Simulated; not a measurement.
## A Sn vacancy in cubic perovskite SrSnO3, 39 atoms, charge −1

All numbers below come from DFT, PBEsol, PAW, plane waves.

Command:

```sh
dft run in.yaml --threads 2 --pin off --max-ram 20900MiB --runs-dir r --events-out ev --progress --plain --backend cuda --devices 0, --max-vram 18GiB
```

The input less its lattice and atoms (starting moments on atoms near the defect: 3 μB in all):

```yaml
crystal:
  symmetry: { detect: false }
kpoints:
  mp_grid: { grid: [1, 1, 1], shift: [0.25, 0.25, 0.25] }
hamiltonian:
  xc: pbesol
total_charge: -1
magnetization:
  spin_polarized: true
scf:
  occupations: { method: fermi_dirac, width: 0.01 }
relax:
  f_tol: 0.03
  max_steps: 80
  escape_saddle: false
  adjacent_minimum: "off"
output:
  forces: true
  eigenvalues: true
  populations: true
  charged_corrections: { epsilon: 17 }
```

Start:

```
Sr Sn O
1.0
     8.11670    0.00000    0.00000
     0.00000    8.11670    0.00000
     0.00000    0.00000    8.11670
Sr Sn O
8 7 24
Direct
  0.99824 0.99884 0.99989
  0.00070 0.99730 0.49737
  0.00315 0.50382 0.00053
  0.00097 0.50185 0.50146
  0.50450 0.99784 0.99530
  0.50150 0.99911 0.50096
  0.50037 0.49874 0.00157
  0.50022 0.50033 0.49749
  0.24947 0.25159 0.75436
  0.25433 0.75019 0.25138
  0.25199 0.74698 0.74903
  0.75105 0.24771 0.24599
  0.74713 0.24652 0.75299
  0.75307 0.75206 0.25233
  0.75058 0.74685 0.74837
  0.24924 0.25342 0.00124
  0.24984 0.25246 0.50112
  0.25037 0.74907 0.00073
  0.25042 0.75211 0.50284
  0.75418 0.24829 0.00101
  0.75005 0.25102 0.49995
  0.75321 0.75027 0.00022
  0.75109 0.74773 0.49882
  0.00127 0.24953 0.25042
  0.99917 0.24889 0.74613
  0.99873 0.75165 0.25182
  0.00038 0.74782 0.74769
  0.49926 0.25008 0.24878
  0.50225 0.25343 0.74676
  0.49349 0.75321 0.25077
  0.49348 0.74596 0.75102
  0.24925 0.00161 0.24830
  0.25042 0.00443 0.75049
  0.24442 0.49994 0.25141
  0.25027 0.50077 0.74834
  0.75262 0.00544 0.24983
  0.75209 0.00276 0.75215
  0.74805 0.49968 0.24972
  0.75143 0.49868 0.74673
```

Steps:

| step | energy less the first (eV) | largest force component (eV/Å) |
| --- | --- | --- |
| start | 0.000 | 2.838 |
| 1 | -1.308 | 0.761 |
| 2 | -1.423 | 0.270 |
| 3 | -1.460 | 0.174 |
| 4 | -1.603 | 0.205 |
| 5 | -2.168 | 0.349 |
| 6 | -2.711 | 0.399 |
| 7 | -3.021 | 0.141 |
| 8 | -3.223 | 0.170 |
| 9 | -3.278 | 0.040 |
| 10 | -3.281 | 0.015 |

A structure on the way, about -2.17 eV from the start:

```
Sr Sn O
1.0
     8.11670    0.00000    0.00000
     0.00000    8.11670    0.00000
     0.00000    0.00000    8.11670
Sr Sn O
8 7 24
Direct
  0.00630 0.00292 0.99840
  0.02076 0.01790 0.48050
  0.01589 0.48206 0.02400
  0.01961 0.48086 0.48415
  0.47560 0.01524 0.01524
  0.48655 0.01988 0.47538
  0.47804 0.48559 0.02211
  0.49996 0.49479 0.49513
  0.24992 0.24998 0.74976
  0.25090 0.74915 0.24968
  0.25149 0.75000 0.74966
  0.74857 0.25062 0.25019
  0.75048 0.24981 0.74937
  0.75058 0.75059 0.25048
  0.75120 0.74943 0.75023
  0.24366 0.26332 0.99118
  0.25781 0.24034 0.50801
  0.22311 0.73498 0.99813
  0.27880 0.76429 0.50153
  0.76770 0.25115 0.99862
  0.73205 0.24888 0.50157
  0.78844 0.75506 0.00133
  0.71217 0.74655 0.49943
  0.99044 0.25788 0.26142
  0.99880 0.22715 0.73467
  0.99882 0.74254 0.27905
  0.00174 0.78035 0.72356
  0.50761 0.24260 0.23664
  0.50213 0.27440 0.76425
  0.50178 0.75840 0.22130
  0.50087 0.72247 0.77954
  0.24358 0.99037 0.24292
  0.27447 0.99888 0.76515
  0.25529 0.50684 0.26051
  0.22719 0.50115 0.73224
  0.76386 0.99919 0.25162
  0.72262 0.99998 0.75520
  0.73595 0.50252 0.24665
  0.77755 0.49991 0.74647
```

End:

```
Sr Sn O
1.0
     8.11670    0.00000    0.00000
     0.00000    8.11670    0.00000
     0.00000    0.00000    8.11670
Sr Sn O
8 7 24
Direct
  0.02461 0.00925 0.99376
  0.04138 0.01834 0.47206
  0.99618 0.48945 0.03503
  0.98575 0.49779 0.50926
  0.51501 0.00261 0.99047
  0.50444 0.01094 0.46479
  0.45922 0.48213 0.02766
  0.47598 0.49112 0.50584
  0.25038 0.25018 0.74986
  0.25031 0.75022 0.24985
  0.25033 0.75019 0.74987
  0.75030 0.25020 0.24989
  0.75032 0.25022 0.74989
  0.75029 0.75020 0.24989
  0.75032 0.75019 0.74987
  0.20861 0.28470 0.98567
  0.29200 0.21571 0.51404
  0.20845 0.71077 0.99618
  0.29216 0.78960 0.50355
  0.79109 0.21016 0.99757
  0.70955 0.29025 0.50222
  0.79267 0.79628 0.00079
  0.70791 0.70412 0.49899
  0.98775 0.28570 0.28848
  0.99725 0.21107 0.70760
  0.99827 0.71390 0.28911
  0.99943 0.79602 0.70478
  0.51284 0.21468 0.21129
  0.50343 0.28934 0.79225
  0.50233 0.78660 0.21067
  0.50122 0.70443 0.79500
  0.22387 0.99111 0.22471
  0.27841 0.99832 0.79717
  0.27667 0.50933 0.27500
  0.22229 0.50206 0.70260
  0.78200 0.99771 0.29778
  0.69203 0.00006 0.72115
  0.71852 0.50270 0.20205
  0.80870 0.50035 0.77863
```

The run converged.

Time: 120 s of wall time on one NVIDIA H100 with 2 processor threads, on a host shared with other runs; peak host memory 1.4 GiB.

**Question.** How much energy did the relaxation gain, and which atom moved most?

**Answer.** 3.28 eV in 10 steps, from a start with small random displacements (the gain also holds any tilting of the ideal host); atom 37 (O) moved 0.55 Å, the median atom 0.43 Å (drift of the whole cell removed).

The moment started at 3 μB and ended at 3.0 μB; no other spin state is shown. The one k point has no symmetry partners, which can distort the end along one axis.
